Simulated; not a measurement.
KTaO₃ (cubic perovskite, space group No. 221), the unnamed program at the PBEsol level (PAW): ε∞ = 5.44, cell volume 63.24 Å³. Infrared-active transverse modes:

| ω_TO (cm⁻¹) | oscillator strength S_xx (e²/amu) |
|---|---|
| 65.6 | 2.137 |
| 179.8 | 0.2475 |
| 529.3 | 1.086 |

Task: Compute the static dielectric constant.

Result: Each mode adds (4.921e7/V) S/ω²: 385.76, 5.96, 3.02. So ε0 = 400.

Space group Pm-3m (cubic perovskite). Symmetry was held in the PBEsol relaxation; phonons on a q-mesh show no instability. The run is not spin-polarised. Spin–orbit coupling is left out wherever it is not named.

Potentials: the earlier of the program's two PAW sets. The files were generated under PBE; for other functionals the program regenerates the frozen cores, and for LDA and PBEsol the local potential too.
